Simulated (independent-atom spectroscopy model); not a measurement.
Calculated thin-foil intensities (RBEB ionisation, xraylib yields and rates) for an ideal detector. Only a fixed set of main lines is modelled (Kα, Kβ; from Sc Lℓ, Lη, Lα, Lβ1-4,6,15, Lγ1-3; from Gd Mα and Mβ, which are rough), and Siegbahn partners within 80 eV are merged at their weighted mean. Lines under 0.5 % are left out. Conditions: 200 keV beam, spectrum up to 10 keV.

Question: Every element of the compound shows at least one peak. Which elements are present, and in what ratio?

```csv
energy (keV),relative intensity
0.348,4.8
0.353,2.3
0.396,5.2
0.400,2.6
0.468,1.4
0.556,8.4
0.568,2.5
0.637,63.2
0.648,19.5
0.720,3.8
4.089,49.7
4.460,6.4
5.895,100.0
6.490,13.4
```

In this model the signal per atom, relative to the largest, is 0.994 for the peak at 4.089, 1.00 for the peak at 5.895.

Answer: ScMn₂. Assignments: 0.348 Sc Lℓ, 0.353 Sc Lη, 0.396 Sc Lα1,2, 0.400 Sc Lβ1, 0.468 Sc Lβ3,4, 0.556 Mn Lℓ, 0.568 Mn Lη, 0.637 Mn Lα1,2, 0.648 Mn Lβ1, 0.720 Mn Lβ3,4, 4.089 Sc Kα1,2, 4.460 Sc Kβ1,3, 5.895 Mn Kα1,2, 6.490 Mn Kβ1,3. Intensity over signal per atom gives Sc 49.7/0.994 ≈ 50, Mn 100.0/1.00 ≈ 100, in the ratio 1 : 2.
